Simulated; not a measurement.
Unnamed-code input:

Unnamed-code input:
```yaml
crystal:
  lattice:
    - [6.7662709013, 0.0, 0.0]
    - [0.0, 6.7662709013, 0.0]
    - [0.0, 0.0, 6.7662709013]
  atoms:
    - { symbol: Al, position: [0.25, 0.0, 0.5] }
    - { symbol: Al, position: [0.5, 0.25, 0.0] }
    - { symbol: Al, position: [0.5, 0.75, 0.0] }
    - { symbol: Al, position: [0.75, 0.0, 0.5] }
    - { symbol: Al, position: [0.0, 0.5, 0.75] }
    - { symbol: Al, position: [0.0, 0.5, 0.25] }
    - { symbol: P, position: [0.25, 0.5, 0.0] }
    - { symbol: P, position: [0.0, 0.25, 0.5] }
    - { symbol: P, position: [0.0, 0.75, 0.5] }
    - { symbol: P, position: [0.75, 0.5, 0.0] }
    - { symbol: P, position: [0.5, 0.0, 0.75] }
    - { symbol: P, position: [0.5, 0.0, 0.25] }
kpoints:
  mp_grid: { grid: [4, 4, 4] }
basis: { xc_grid: 2 }
hamiltonian:
  xc: pbe
  pseudopotentials: { paw: { folder: ./paw }, kind: paw }
scf:
  occupations: { method: gaussian, width: 0.01 }
relax:
  f_tol: 0.01
  max_steps: 60
  cell: { stress_tol: 0.008 }
output: { eigenvalues: true }
```

Output (shortened):

```
Relaxation: its limit of steps is 60 (relax.max_steps)
Pseudopotentials: kind: paw
Pseudopotential: Al, paw, valence charge 3
Pseudopotential: P, paw, valence charge 5
Functional definition: PBE
Crystal: 12 atoms, lattice volume = 309.776 Å³
Basis set: ecut = 420 eV, 6031 PW (Γ), exchange–correlation on 96×96×96 points (8 copies of the dense FFT grid, shifted against one another)
Bands: 36, of which v1, the nominal top of the filled ones, is band 24 counted from 1 (23 counted from 0)
Symmetry: 48 space group operations
Space group: Pm-3n (ITA 223), of the structure as read, at distance tolerance 6.8e-5 Å
k-points: 10 of 64
Initial density: superposition of atomic densities (chi_scale 0.1, normalization cell, long waves kept (reshape's long-wave potential 0.00 eV rms))
Initial wavefunctions: pseudopotential atomic-orbital guess
Eigensolver: davidson
Functional: x = pbe(κ = 0.804, μ = 0.2195149727645171), c = pbe(β = 0.06672455060314922)
SCF iter   1: F=—  HF=-7767.007507 eV  |F-HF|=—  |Δ(HF+E_count)|=         —  Δρ=4.05e-2  dr2=7.96e0  ethr=3.10e-3  ⟨swp⟩=9.8  Hψ=2233  notcnv=0  defer=4
all-band conjugate gradients solve this SCF's bands
preconditioner: auto → Resta (q_TF=auto, 2.000 Å⁻¹)
SCF iter   2: F=—  HF=-7765.129772 eV  |F-HF|=—  |Δ(HF+E_count)|=    1.88e0  Δρ=2.09e-2  dr2=1.90e0  ethr=3.10e-3  ⟨swp⟩=3.0  Hψ=780  notcnv=0  defer=58
SCF iter   3: F=—  HF=-7764.660628 eV  |F-HF|=—  |Δ(HF+E_count)|=   4.69e-1  Δρ=3.85e-3  dr2=1.08e-1  ethr=3.10e-3  ⟨swp⟩=3.0  Hψ=603  notcnv=0  defer=58
SCF iter   4: F=—  HF=-7764.673805 eV  |F-HF|=—  |Δ(HF+E_count)|=   1.32e-2  Δρ=1.12e-3  dr2=1.13e-2  ethr=2.25e-4  ⟨swp⟩=3.5  Hψ=539  notcnv=0  defer=58
SCF iter   5: F=—  HF=-7764.690186 eV  |F-HF|=—  |Δ(HF+E_count)|=   1.64e-2  Δρ=2.25e-4  dr2=3.19e-4  ethr=2.36e-5  ⟨swp⟩=4.1  Hψ=618  notcnv=0  defer=58
SCF iter   6: F=—  HF=-7764.691608 eV  |F-HF|=—  |Δ(HF+E_count)|=   1.42e-3  Δρ=4.82e-5  dr2=1.27e-5  ethr=6.64e-7  ⟨swp⟩=3.2  Hψ=634  notcnv=0  defer=58
SCF iter   7: F=—  HF=-7764.691482 eV  |F-HF|=—  |Δ(HF+E_count)|=   1.26e-4  Δρ=8.42e-6  dr2=2.13e-7  ethr=2.65e-8  ⟨swp⟩=2.0  Hψ=648  notcnv=0  defer=58
SCF iter   8: F=-7764.691483 eV  HF=-7764.691483 eV  |F-HF|=1.79e-8  |Δ(HF+E_count)|=   7.17e-7  Δρ=1.09e-6  dr2=3.86e-9  ethr=2.08e-10  ⟨swp⟩=17.7  Hψ=2368  notcnv=0
SCF 1 converged in 8 iterations: F = -7764.691483 eV  dr2 = 3.86e-9
relax step   1: F+E_penalty+E_count = -7764.69148275 eV  Δ(F+E_penalty+E_count) = +0.000e0 eV  max|allowed force component| = 1.531e-17 eV/Å  Δτ_max = 0.0000 Å  P = +0.001 GPa  Ω = 309.776 Å³  (8 SCF iters, dr2 threshold 1.00e-7 eV, accepted)
Crystal: 12 atoms, lattice volume = 309.776 Å³
Initial density: handed on by an earlier stage of this run
Initial wavefunctions: pseudopotential atomic-orbital guess (no wavefunctions were taken with the density)
iter 1 solved again at ethr=1.08e-7 eV; its pass at ethr=3.10e-3 eV (dr2=5.17e-5 eV) is discarded
SCF iter   1: F=—  HF=-7764.691643 eV  |F-HF|=—  |Δ(HF+E_count)|=         —  Δρ=1.71e-6  dr2=1.17e-8  ethr=1.08e-7  ⟨swp⟩=6.8  Hψ=3882  notcnv=0
preconditioner: auto → Resta (q_TF=auto, 2.000 Å⁻¹)
SCF iter   2: F=—  HF=-7764.691483 eV  |F-HF|=—  |Δ(HF+E_count)|=   1.60e-4  Δρ=1.28e-6  dr2=6.00e-9  ethr=2.44e-11  ⟨swp⟩=4.1  Hψ=955  notcnv=0
SCF iter   3: F=—  HF=-7764.691483 eV  |F-HF|=—  |Δ(HF+E_count)|=   2.44e-9  Δρ=8.55e-7  dr2=2.46e-9  ethr=1.25e-11  ⟨swp⟩=2.0  Hψ=462  notcnv=0
SCF iter   4: F=—  HF=-7764.691483 eV  |F-HF|=—  |Δ(HF+E_count)|=   5.54e-9  Δρ=4.28e-7  dr2=8.19e-10  ethr=5.13e-12  ⟨swp⟩=2.0  Hψ=592  notcnv=0
SCF iter   5: F=—  HF=-7764.691483 eV  |F-HF|=—  |Δ(HF+E_count)|=  1.75e-10  Δρ=2.39e-7  dr2=2.30e-10  ethr=1.71e-12  ⟨swp⟩=2.0  Hψ=539  notcnv=0
SCF iter   6: F=—  HF=-7764.691483 eV  |F-HF|=—  |Δ(HF+E_count)|=  3.27e-11  Δρ=1.35e-7  dr2=7.02e-11  ethr=1.00e-12  ⟨swp⟩=1.1  Hψ=353  notcnv=0
SCF iter   7: F=—  HF=-7764.691483 eV  |F-HF|=—  |Δ(HF+E_count)|=  1.46e-11  Δρ=3.46e-8  dr2=4.34e-12  ethr=1.00e-12  ⟨swp⟩=1.0  Hψ=352  notcnv=0
SCF iter   8: F=-7764.691483 eV  HF=-7764.691483 eV  |F-HF|=2.73e-12  |Δ(HF+E_count)|=  9.09e-13  Δρ=3.68e-9  dr2=2.56e-14  ethr=1.00e-12  ⟨swp⟩=8.3  Hψ=1734  notcnv=0
SCF 2 converged in 8 iterations: F = -7764.691483 eV  dr2 = 2.56e-14
relax step   2: F+E_penalty+E_count = -7764.69148276 eV  Δ(F+E_penalty+E_count) = -2.544e-9 eV  max|allowed force component| = 1.394e-17 eV/Å  Δτ_max = 0.0000 Å  P = +0.001 GPa  Ω = 309.776 Å³  stress off target by 1.17e-3 GPa  SCF on the basis re-selected at this cell (its energy is not comparable with the rows above)  (8 SCF iters)
basis re-selected at this cell: Δ(F+E_penalty+E_count) = -2.544e-9 eV, ΔP = +0.000 GPa vs the last step
the relaxation is at rest under the 48 symmetry operations that the run kept from its start: a minimum is not shown …
SCF converged after 8 iterations
Free energy (F): -7764.691483 eV
Harris-Foulkes:  -7764.691483 eV  (|F-HF|=2.73e-12)
Internal energy: -7764.691483 eV  (E = F + TS)
E sigma→0 (E₀):  -7764.691483 eV
Fermi energy:    3.958892 eV
--- Per-component energies (eV) ---
  E_band       = -63.714191
  E_kinetic    = 547.248359
  E_local      = -858.887027  (includes V_loc(G=0)·N_el)
  E_nonlocal   = 254.526162
  E_hartree    = 299.624094
  E_xc         = -662.137819
  E_vxc        = -538.684085  (∫ρ·V_xc dr)
  E_paw        = -6165.821078  (= ΣΔE_a)
  E_vpaw       = -67.165777  (= ΣTr[D̂ρ^β])
  E_aug_tail   = -0.000012  (compensation charges beyond the density's cutoff)
  E_ewald      = -1179.244160
  E_smearing   =  0.000000  (= −TS)
  E_closure    = 0.000000  (closes the sum)
  Σ components = -7764.691483   (vs F -7764.691483, Δ=0.00e0)
  [band-id]    e_kinetic+e_local+e_nonlocal+2·e_hartree+e_vxc+e_vpaw+e_augmentation_tail = -63.714193   (vs E_band -63.714191, Δ=-1.55e-6)
--- Forces (eV/Å), atoms counted from 1 ---
  atom   1  Al     0.00000000     0.00000000     0.00000000
  atom   2  Al     0.00000000     0.00000000     0.00000000
  atom   3  Al     0.00000000     0.00000000     0.00000000
  atom   4  Al     0.00000000     0.00000000     0.00000000
  atom   5  Al     0.00000000     0.00000000     0.00000000
  atom   6  Al     0.00000000     0.00000000     0.00000000
  atom   7  P      0.00000000     0.00000000     0.00000000
  atom   8  P      0.00000000     0.00000000     0.00000000
  atom   9  P      0.00000000     0.00000000     0.00000000
  atom  10  P      0.00000000     0.00000000     0.00000000
  atom  11  P      0.00000000     0.00000000     0.00000000
  atom  12  P      0.00000000     0.00000000     0.00000000
  max |Σ_I F_I| component: 3.83e-18 eV/Å
--- Stress (GPa, compression-positive) ---
        0.001166       0.000000       0.000000
        0.000000       0.001166       0.000000
        0.000000       0.000000       0.001166
  P = ⅓ Tr σ = 0.0012 GPa (0.012 kbar)
  The stress holds the Pulay correction. Without it, at fixed plane waves, as pw.x and ABINIT print it: P = -0.0097 GPa
  The stress includes an estimate of the error left by incomplete SCF convergence (largest component 0.0000 GPa).
--- Band table (eV; the first three rows and the last of 10) ---
  k-point 0: bands = ["-8.1876", "-7.1414", "-7.1414", "-5.8508", "-5.8508", "-5.8508", "-2.6965", "-2.6965", "-1.7202", "-1.7202", "-1.7202", "-1.4502", "0.9619", "0.9619", "0.9619", "1.5986", "1.5986", "1.5986", "1.8266", "1.8266", "1.8266", "3.1951", "3.1951", "3.1951", "4.8959", "4.8959", "4.8959", "5.6537", "6.5897", "6.5897", "6.5897", "6.9032", "6.9213", "6.9213", "7.5479", "7.7071"]
  k-point 1: bands = ["-8.0628", "-7.3313", "-7.0087", "-6.1363", "-5.8462", "-5.8462", "-2.6889", "-2.6329", "-1.7282", "-1.7282", "-1.3490", "-0.8480", "0.8233", "0.8233", "1.0662", "1.1488", "1.5275", "1.5275", "1.6707", "1.9932", "1.9932", "2.0008", "3.1313", "3.1313", "4.7227", "5.4862", "5.5081", "5.5081", "6.2391", "6.6852", "6.6852", "6.9951", "7.5954", "7.6305", "8.0771", "8.2857"]
  k-point 2: bands = ["-7.7284", "-7.7284", "-6.6365", "-6.6365", "-5.8415", "-5.8415", "-2.6637", "-2.6637", "-1.7374", "-1.7374", "-0.0085", "-0.0085", "0.3005", "0.3005", "0.8203", "0.8203", "1.2172", "1.2172", "1.3438", "1.3438", "2.3639", "2.3639", "3.0128", "3.0128", "4.7817", "4.7817", "6.3965", "6.3965", "6.8216", "6.8216", "6.9968", "6.9968", "7.6296", "7.6296", "7.7081", "7.7081"]
  k-point 9: bands = ["-6.9139", "-6.9139", "-6.9139", "-6.9139", "-6.9139", "-6.9139", "-0.7561", "-0.7561", "-0.7561", "-0.7561", "-0.7561", "-0.7561", "-0.5285", "-0.5285", "1.0054", "1.0054", "1.0054", "1.0054", "1.0054", "1.0054", "1.7572", "1.7572", "1.7572", "1.7572", "6.6687", "6.6687", "6.6687", "6.6687", "6.6687", "6.6687", "7.6236", "7.6236", "7.6236", "7.6236", "7.9255", "7.9255"]
  band table: 36 of 36 bands, residual norms ≤ 1.0e-3 eV
--- Relaxed structure (1 steps of the walk, 1 accepted, 1 SCFs on fresh bases) ---
  F+E_penalty+E_count = -7764.69148276 eV   max|allowed force component| = 1.394e-17 eV/Å   (the final SCF, on the basis selected at the relaxed cell)
to start a new deck from the relaxed geometry:
  cell:  # Å, volume = 309.7763 Å³
    - [6.7662709013, 0.0, 0.0]
    - [0.0, 6.7662709013, 0.0]
    - [0.0, 0.0, 6.7662709013]
  atoms:
    - { symbol: Al, position: [0.25, 0.0, 0.5] }
    - { symbol: Al, position: [0.5, 0.25, 0.0] }
    - { symbol: Al, position: [0.5, 0.75, 0.0] }
    - { symbol: Al, position: [0.75, 0.0, 0.5] }
    - { symbol: Al, position: [0.0, 0.5, 0.75] }
    - { symbol: Al, position: [0.0, 0.5, 0.25] }
    - { symbol: P, position: [0.25, 0.5, 0.0] }
    - { symbol: P, position: [0.0, 0.25, 0.5] }
    - { symbol: P, position: [0.0, 0.75, 0.5] }
    - { symbol: P, position: [0.75, 0.5, 0.0] }
    - { symbol: P, position: [0.5, 0.0, 0.75] }
    - { symbol: P, position: [0.5, 0.0, 0.25] }
```

Cost: roughly 20 core-seconds on shared cores.

The start of the workflow was typed in or built on a structure type; neither database checked (COD, Materials Project) lists it. It is not the phase usual at ambient conditions (space group No. 216). Symmetry was held in the PBE relaxation; its stability against distortions is not shown here.

Potentials: the earlier of the program's two PAW sets.

The unnamed code is a plane-wave DFT program.
